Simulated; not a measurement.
# Property card for two-dimensional PtTe₂

PtTe$_{2}$:
```xyz
6
Lattice="6.1250 0.0000 0.0000 0.0000 6.4226 0.0000 0.0000 0.0000 30.0000" Properties=species:S:1:pos:R:3 pbc="T T F"
Pt     0.0000     0.0000    15.0000
Pt     3.0625     3.2113    15.0000
Te     0.7273     2.3629    14.1424
Te     5.3977     4.0597    15.8576
Te     2.3352     5.5742    14.1424
Te     3.7897     0.8484    15.8576
```
Free-standing layer in the xy plane with vacuum along z and no interaction between images.

Method: PBE in a plane-wave PAW code. Lattice and atoms are relaxed at this level; other levels are named.

Structure:

```json
{
 "In-plane lattice": "a = 6.125 Å, b = 6.423 Å",
 "distance_between_the_outermost_nuclei": "1.72 Å"
}
```

Electronic structure:

```json
{
  "band_gap": "1.39 eV (indirect)",
  "valence_band_maximum": "on the Γ–X line, 79 % of the way from Γ",
  "conduction_band_minimum": "on the Y–Γ line, 33 % of the way from Y",
  "Ionisation potential (Kohn–Sham)": "5.21 eV",
  "Electron affinity (Kohn–Sham)": "3.81 eV",
  "Electron effective mass, in the valley on the Y–Γ line, 33 % of the way from Y": "1.2 along x, 0.26 along y (mₑ)",
  "Hole effective mass, in the valley on the Γ–X line, 79 % of the way from Γ": "0.43 along x, 12 along y (mₑ)",
  "Gap with spin–orbit coupling": "1.34 eV"
}
```

Space group P2_1/c (puckered pentagonal (PdSe2)-type). The layer was typed in or built on a layer type; whether it exists free-standing was not checked. The PBE relaxation kept the symmetry of its start; its stability against distortions is not shown here. No spin polarisation was allowed. Scalar-relativistic: spin–orbit coupling is off unless named, which matters more the heavier the elements.

Potentials: the later of the program's two PAW sets.
